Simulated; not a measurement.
Cu3N (ReO3 type, space group Pm-3m)

```
Cu3N
1.0
    7.65373     0.00000     0.00000
    3.82686     3.82686     0.00000
    3.82686     0.00000     3.82686
N Cu
2 6
Cartesian
  0.00000   0.00000   0.00000
  3.82686   0.00000   0.00000
  1.91343   0.00000   0.00000
  5.74029   0.00000   0.00000
  7.65373   0.00000   1.91343
  3.82686   0.00000   1.91343
  7.65373   1.91343   0.00000
  3.82686   1.91343   0.00000
```

The atoms are displaced by Q × the pattern below (from a DFPT mode at R = (0.5, 0.5, 0.5), largest move 1; Q in Å), at fixed cell. (q is in reciprocal vectors of the primitive cell; the cell shown is doubled to hold the pattern.)

| atom | x | y | z |
|---|---|---|---|
| Cu3 | 1.000 | 0.000 | 0.000 |
| Cu4 | -1.000 | 0.000 | 0.000 |
| Cu5 | 0.000 | 0.000 | 1.000 |
| Cu6 | 0.000 | 0.000 | -1.000 |
| Cu7 | 0.000 | 1.000 | 0.000 |
| Cu8 | 0.000 | -1.000 | 0.000 |

Atoms not listed stay in place.

Calculation: PBE (plane waves to 420 eV, PAW, scalar-relativistic). k mesh 9×9×9 (Γ-centred), Fermi-Dirac smearing 0.05 eV. Cu3N is run without spin polarisation. Cu3N was relaxed with its symmetry unable to fall.

| Q (Å) | −dE/dQ from forces (eV/Å) |
|---|---|
| -0.280 | 64.740 |
| -0.233 | 48.503 |
| -0.187 | 35.410 |
| -0.140 | 24.656 |
| -0.093 | 15.563 |
| -0.047 | 7.527 |
| 0.000 | 0.000 |
| 0.047 | -7.527 |
| 0.093 | -15.563 |
| 0.140 | -24.656 |
| 0.187 | -35.410 |
| 0.233 | -48.503 |
| 0.280 | -64.740 |

**Question.** What harmonic wavenumber does the curvature at Q = 0 give?

**Answer.** 337 cm⁻¹. E″ = 159.45 eV/Å², M = Σ mᵢ|uᵢ|² = 381.3 u, ν̃ = 521.5·√(|E″|/M).

(For displaced atoms, the force is minus the slope of the energy, and its curvature is a force constant, which sets phonon frequencies.)
